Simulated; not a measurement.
Rb₂S (anti-fluorite, Fm-3m), r²SCAN (plane waves, PAW), all energies at zero smearing, with the estimated change up to a 700 eV cutoff added, with one set of potentials and settings (totals compare only within such a set). Cell of 3 atoms (2 Rb, 1 S): -7465.452 eV.

| element | reference phase | E (eV/atom) |
|---|---|---|
| Rb | Cmcm, 2 atoms in the cell | -3278.0015 |
| S | P2/c, 32 atoms in the cell | -905.8156 |

Formation energy per atom, worked out: (-7465.452 − 2×(-3278.0015) − 1×(-905.8156))/3 = -1.211 eV/atom (-117 kJ per mol of atoms), at 0 K, without zero-point energy or fitted corrections.

The workflow started from a Materials Project entry (that database holds measured and hypothetical structures alike); the Crystallography Open Database files this formula in space group No. 225, but the cells were not matched. Its standing as an ambient phase is unchecked. The r²SCAN relaxation kept the symmetry of its start; whether a distortion lowers the energy is not shown. The references are the lowest solids computed at this level, not always the standard phases.

Potentials: the later of the program's two PAW sets.
